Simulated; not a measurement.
Consider the following.

BaIF:
```
BaIF
1.0
    4.63772     0.00000     0.00000
    0.00000     4.63772     0.00000
    0.00000     0.00000     8.46488
Ba I F
2 2 2
Direct
  0.50000   0.00000   0.16535
  0.00000   0.50000   0.83465
  0.50000   0.00000   0.65628
  0.00000   0.50000   0.34372
  0.00000   0.00000   0.00000
  0.50000   0.50000   0.00000
```

This is the PBE-relaxed structure. Tensor components refer to the Cartesian frame of this cell.

Question: All from PBE in a plane-wave PAW code, unless another level is named. Give the hole effective mass, band 1 of 2 at the edge.

Answer: 2.0 along x, 6.3 along z (mₑ).

Question: Give the weight of the valence-edge state by species (Voronoi cells).

Answer: I 92 %, Ba 6 %, F 3 %.

Question: And the weight of the conduction-edge state by species (Voronoi cells)?

Answer: Ba 44 %, I 36 %, F 20 %.

Space group P4/nmm. Its axis ratio c/a = 1.83 departs by over 6 % from that of the usual cell of this phase: another minimum, or an error of the functional. The PBE relaxation kept the symmetry of its start; its stability against distortions is not shown here. Scalar-relativistic: spin–orbit coupling is off unless named, which matters more the heavier the elements.

Potentials: the later of the program's two PAW sets.

Edges and masses are those of Kohn–Sham bands, whose gap is no quasiparticle gap.
